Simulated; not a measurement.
A: Mo (bcc, W type), a = 3.1506 Å, b = 3.1506 Å, c = 3.1506 Å, α = 90.00°, β = 90.00°, γ = 90.00°
B: HfN (rock salt), a = 4.525 Å, b = 4.525 Å, c = 4.525 Å, α = 90.00°, β = 90.00°, γ = 90.00°
C: hypothetical YSi (rock salt), a = b = c = 5.8342 Å, α = β = γ = 90.00°

Scan: energy over volume and axial ratio (atoms clamped). All come from one method, each on a k mesh of its own. All were relaxed with their symmetry unable to fall. HfN is run without spin polarisation. Mo is run without spin polarisation. Spin-orbit coupling is left out. YSi is run without spin polarisation. YSi was placed on the rocksalt prototype; in this space group it isn't among the measured cells at hand, so it is a hypothetical phase, unless it forms under other conditions.

Question: Put the candidates in order of shear modulus C′ = (C11 − C12)/2 (fitted), lowest first, for r2SCAN (plane waves to 500 eV, PAW, scalar-relativistic).

Answer: C (72 GPa), A (156 GPa), B (236 GPa)

(Under strain, the slope of the energy per volume gives the stress and its curvature an elastic modulus.)
